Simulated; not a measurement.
LaNiO$_{3}$ in space group R-3c (No. 167; La on 6a, Ni on 6b, O on 18e), PBEsol in a plane-wave PAW code, all energies at zero smearing, with the estimated change up to a 700 eV cutoff added, with one set of potentials and settings (totals compare only within such a set). Cell of 10 atoms (2 La, 2 Ni, 6 O): -27305.142 eV.

```json
[
 {"element": "La", "reference phase": "P6_3/mmc, 4 atoms in the cell", "E (eV/atom)": "-6161.4715"},
 {"element": "Ni", "reference phase": "Fm-3m, 1 atoms in the cell, spin-polarised", "E (eV/atom)": "-5804.9838"},
 {"element": "O", "reference phase": "C2/m, 4 atoms in the cell, spin-polarised", "E (eV/atom)": "-558.3609"}
]
```

Formation energy per atom, worked out: (-27305.142 − 2×(-6161.4715) − 2×(-5804.9838) − 6×(-558.3609))/10 = -2.207 eV/atom (-213 kJ per mol of atoms), at 0 K, without zero-point energy or fitted corrections.

The first step of the workflow began from a Materials Project structure, measured or hypothetical; the Crystallography Open Database files this formula in space group No. 167, but the cells were not matched. Its standing as an ambient phase is unchecked. Symmetry was held in the PBEsol relaxation; of distortions, only those at the zone centre were tested. The workflow began spin-polarised and lost its moments. No Hubbard U is applied. The references are the lowest solids computed at this level, not always the standard phases (solids in place of the gases). Spin–orbit coupling is left out wherever it is not named.

Potentials: the earlier of the program's two PAW sets. The files were generated under PBE; for other functionals the program regenerates the frozen cores, and for LDA and PBEsol the local potential too.
